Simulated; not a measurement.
HgS (zinc blende)

```
CELL_PARAMETERS angstrom
      0.00000     2.96421     2.96421
      2.96421     0.00000     2.96421
      2.96421     2.96421     0.00000
ATOMIC_POSITIONS crystal
  S  0.25000 0.25000 0.25000
  Hg 0.00000 0.00000 0.00000
```

The slice is a {100} plane (indices of the conventional cell) through the point (0.000, 0.000, 0.000) (fractional), spanned by u = [100] and v = [0 1 -1] in vectors of this cell: u (4.19 Å) and v (4.19 Å, at 90° to u). It covers one period; positions are fractions (u, v).

Level of theory: r2SCAN (plane waves to 500 eV, PAW, scalar-relativistic). k mesh 10×10×10. Inside the PAW spheres the values are not all-electron values, and peaks at nuclei hang on which shells count as valence. At this level the bands of HgS touch or barely overlap. HgS was relaxed with its symmetry unable to fall. Spin-orbit coupling is left out, though Hg is heavy.

Three fields on this plane, each scaled to ten steps between its own extremes (0 low, 9 high; the total valence density on a logarithmic scale, the potential cut 8 eV below its top; x marks points blanked near nuclei; v = 0 in the bottom row):

Map A
```
|xxxxxxx755567999765557xxxxxx|
|xxxxxxx754457898754457xxxxxx|
|xxxxxx86544567776544568xxxxx|
|xxxxxx76544456665444567xxxxx|
|xxxxx8654333445443334568xxxx|
|xxx87654332223332223345678xx|
|7776654332111222111233456677|
|5555543321111111111123345555|
|5544433211000000000112334445|
|5544432110000000000011234445|
|6655432110000000000011234556|
|8776542110000000000011245677|
|9987643210000000000012346789|
|9997653210000000000012356799|
|9987643210000000000012346789|
|8776542110000000000011245677|
|6655432110000000000011234556|
|5544432110000000000011234445|
|5544433211000000000112334445|
|5555543321111111111123345555|
|7776654332111222111233456677|
|xxx87654332223332223345678xx|
|xxxxx8654333445443334568xxxx|
|xxxxxx76544456665444567xxxxx|
|xxxxxx86544567776544568xxxxx|
|xxxxxxx754457898754457xxxxxx|
|xxxxxxx755567999765557xxxxxx|
|xxxxxxx755568999865557xxxxxx|
```

Map B
```
|xxxxxxx987665555566789xxxxxx|
|xxxxxxx976655555556679xxxxxx|
|xxxxxx98765555555556789xxxxx|
|xxxxxx97665544444556679xxxxx|
|xxxxx9876554444444556789xxxx|
|xxx99876544433333444567899xx|
|9998776544333333333445677899|
|8877665443322222223344566778|
|7766654433222111222334456667|
|6665554332211111112233455566|
|6655544322110000011223445556|
|5555443322100000001223344555|
|5555443321100000001123344555|
|5555443321100000001123344555|
|5555443321100000001123344555|
|5555443322100000001223344555|
|6655544322110000011223445556|
|6665554332211111112233455566|
|7766654433222111222334456667|
|8877665443322222223344566778|
|9998776544333333333445677899|
|xxx99876544433333444567899xx|
|xxxxx9876554444444556789xxxx|
|xxxxxx97665544444556679xxxxx|
|xxxxxx98765555555556789xxxxx|
|xxxxxxx976655555556679xxxxxx|
|xxxxxxx987665555566789xxxxxx|
|xxxxxxx987665555566789xxxxxx|
```

Map C
```
|xxxxxxx014678888876410xxxxxx|
|xxxxxxx025678888876520xxxxxx|
|xxxxxx00357788888775300xxxxx|
|xxxxxx01467888888876410xxxxx|
|xxxxx0035788899988875300xxxx|
|xxx00035678899999887653000xx|
|0000135678899999998876531000|
|1123456788999999999887654321|
|4455677889999999999988776554|
|6667788899999999999998887766|
|7777888999999999999999888777|
|7888889999999999999999988888|
|8888899999999999999999998888|
|8888899999999999999999998888|
|8888899999999999999999998888|
|7888889999999999999999988888|
|7777888999999999999999888777|
|6667788899999999999998887766|
|4455677889999999999988776554|
|1123456788999999999887654321|
|0000135678899999998876531000|
|xxx00035678899999887653000xx|
|xxxxx0035788899988875300xxxx|
|xxxxxx01467888888876410xxxxx|
|xxxxxx00357788888775300xxxxx|
|xxxxxxx025678888876520xxxxxx|
|xxxxxxx014678888876410xxxxxx|
|xxxxxxx014677888776410xxxxxx|
```

**Question.** Assign the maps to these fields: electron localisation function (ELF); valence electron density; electrostatic potential energy of an electron, from the cell's mean.

**Answer.** A is the electron localisation function (ELF); B is the valence electron density; C is the electrostatic potential energy of an electron, from the cell's mean.
